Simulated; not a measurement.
LaGaHO$_{2}$ in space group P4/mmm (No. 123; La on 1d, Ga on 1a, O on 2f, H on 1b) under volume change, DFT-PBE with PAW potentials, shape and atoms relaxed at each volume.

| V (Å³/atom) | E − E(relaxed) (meV/atom) | P (GPa) |
|---|---|---|
| 11.118 | (withheld) | (withheld) |
| 11.485 | 18.4 | 8.50 |
| 11.851 | 4.4 | 3.91 |
| 12.218 | 0.0 | 0.00 |
| 12.584 | 3.9 | -3.31 |
| 12.951 | 14.7 | -6.07 |
| 13.317 | (withheld) | (withheld) |

Question: What belongs in the gaps?

Answer: 
- 13.317, E − E(relaxed) (meV/atom): 31.2
- 13.317, P (GPa): -8.31
- 11.118, E − E(relaxed) (meV/atom): 43.7
- 11.118, P (GPa): 13.73

Question: What does a third-order Birch–Murnaghan fit give for V₀, B₀ and B′?

Answer: V₀ = 12.22 Å³/atom, B₀ = 118 GPa, B′ = 4.5.

The start of the workflow was typed in or built on a structure type; neither database checked (COD, Materials Project) lists it. Whether it is the stable phase at ambient conditions was not checked. Symmetry was held in the PBE relaxation; its stability against distortions is not shown here. Scalar-relativistic: spin–orbit coupling is off unless named, which matters more the heavier the elements.

Potentials: the earlier of the program's two PAW sets.
